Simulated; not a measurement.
# NiP: start and end of a relaxation

A trial structure of NiP was built thus: species swapped into a sheet modelled on a layer of NiAs, with P on the As sites. Lengths were set from tabulated atomic sizes, so they are only a guess.

The sheet is periodic along a and b; c holds vacuum. Symmetry isn't written into the files.

start.cif

```cif
data_structure
_symmetry_space_group_name_H-M 'P 1'
_symmetry_Int_Tables_number 1
_cell_length_a 3.9291
_cell_length_b 3.9457
_cell_length_c 17.0000
_cell_angle_alpha 90.000
_cell_angle_beta 90.000
_cell_angle_gamma 90.000
_cell_volume 263.55
loop_
_atom_site_label
_atom_site_type_symbol
_atom_site_fract_x
_atom_site_fract_y
_atom_site_fract_z
_atom_site_occupancy
Ni1 Ni 0.25000 0.77943 0.50047 1
Ni2 Ni 0.75000 0.22057 0.49953 1
P1 P 0.75000 0.72732 0.56069 1
P2 P 0.25000 0.27268 0.43931 1
```

Level of theory: DFT PBE, scalar-relativistic, plane waves, PAW. Cutoff 420 eV, Gaussian smearing, Γ-centred meshes. In-plane cell and atoms relax first on a coarse mesh and then on a finer one. In metals the finer mesh still leaves noise of several meV/atom or more. The steps can't lower the symmetry of their start. Collinear spin, starting moments Ni 2.0 (×2) μB; they died out on the coarse mesh, so the last step has no spin.

end.cif

```cif
data_structure
_symmetry_space_group_name_H-M 'P 1'
_symmetry_Int_Tables_number 1
_cell_length_a 3.7591
_cell_length_b 3.7596
_cell_length_c 27.9268
_cell_angle_alpha 90.000
_cell_angle_beta 90.000
_cell_angle_gamma 90.000
_cell_volume 394.67
loop_
_atom_site_label
_atom_site_type_symbol
_atom_site_fract_x
_atom_site_fract_y
_atom_site_fract_z
_atom_site_occupancy
Ni1 Ni 0.25000 0.75000 0.30436 1
Ni2 Ni 0.75000 0.25000 0.30437 1
P1 P 0.75000 0.75000 0.34590 1
P2 P 0.25000 0.25000 0.26284 1
```

The symmetry goes from p2_1/m11 (No. 15) to p4/nmm (No. 64). The area per atom shrinks by 8.8 %, from 3.9 to 3.5 Å². The shortest distance stays 2.21 Å (Ni–P). The program sets the height of the box itself, so the height of the cell differs between start and end.

* Layer group: p4/nmm (No. 64)
* In-plane cell: a = 3.759 Å, b = 3.760 Å, γ = 90.0°
* Area per atom: 3.53 Å²
* Thickness between the outermost nuclei: 2.32 Å
* Energy over the elements: −0.16 eV/atom
* Gap on the 12×12×1 mesh of the 4-atom cell: 0 eV (a metal)

Energies over the elements count from the elements' standard structures at the same level, with no fitted energy shifts. The references include black phosphorus. A negative formation energy is needed for stability but isn't enough: competing phases decide.

The last run used Gaussian smearing of 0.10 eV. The reference form of P is held partly by dispersion forces, which this level lacks. Trial moments died out on the coarse mesh, so the last step has no spin; another magnetic start might hold. A structure relaxed within its symmetry needn't be a true minimum. In all, the 3 runs took 17 min on 1 thread of Arm Neoverse N1, on a shared host.
